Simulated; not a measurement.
MoSe₂:
```xyz
6
Lattice="3.3073 0.0000 0.0000 -1.6537 2.8642 0.0000 0.0000 0.0000 13.1651" Properties=species:S:1:pos:R:3 pbc="T T T"
Mo     1.6537     0.9547     9.8738
Mo     0.0000     1.9095     3.2913
Se     0.0000     1.9095    11.5287
Se     1.6537     0.9547     1.6364
Se     1.6537     0.9547     4.9461
Se     0.0000     1.9095     8.2189
```

Plane-wave PAW r²SCAN+D4 gives a gap of 1.03 eV without spin–orbit coupling, maximum at Γ, minimum on the K–Γ line, 45 % of the way from K.

What happens when spin–orbit coupling is switched on?

The gap shrinks by 0.01 eV, to 1.02 eV; maximum at Γ, minimum on the K–Γ line, 45 % of the way from K.

Give the electron effective mass with spin–orbit coupling.

0.51, 0.56, 0.80 mₑ (principal values).

Give the hole effective mass with spin–orbit coupling.

0.85, 0.85, 1.1 mₑ (principal values).

Space group P6_3/mmc. The cell was relaxed with r²SCAN+D4 under the symmetry of its start; of distortions, only those at the zone centre were tested. The run is not spin-polarised.

Potentials: the earlier of the program's two PAW sets.
